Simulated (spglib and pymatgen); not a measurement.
Simulated powder pattern, Co Kα, λ = 1.79026 Å (kinematic, ideal powder, no thermal factors, no anomalous dispersion; the 14 strongest lines at most, above 1 %, up to 2θ = 90°):

```csv
2θ (°),I/Imax (%)
22.28,9.2
31.72,7.5
40.56,19
41.13,100
46.76,8.9
51.20,18
52.38,9.4
66.27,4.4
67.27,9.4
70.86,7.4
72.24,12
74.17,20
80.66,8.2
84.98,13
```

**Question.** To which candidate does the pattern belong?
A. Si2W, I4/mmm (No. 139), a = b = 3.2147 Å, c = 7.8021 Å, α = β = γ = 90.00°
B. SiC, F-43m (No. 216), a = b = c = 4.3540 Å, α = β = γ = 90.00°
C. BaSi2, P-3m1 (No. 164), a = b = 4.0620 Å, c = 5.4091 Å, α = β = 90.00°, γ = 120.00°
D. Hf2Si, I4/mcm (No. 140), a = b = 6.5507 Å, c = 5.1657 Å, α = β = γ = 90.00°

**Answer.** D, Hf2Si, I4/mcm (No. 140), a = b = 6.5507 Å, c = 5.1657 Å, α = β = γ = 90.00°

Other candidates: BaSi2, DFT-relaxed, Materials Project mp-7655; SiC, DFT-relaxed, Materials Project mp-8062; Si2W, DFT-relaxed, Materials Project mp-1620.

The structure is the DFT-relaxed one (GGA, GGA+U or r2SCAN) of Materials Project entry mp-9938. Worked out with spglib and pymatgen to 0.01 Å.
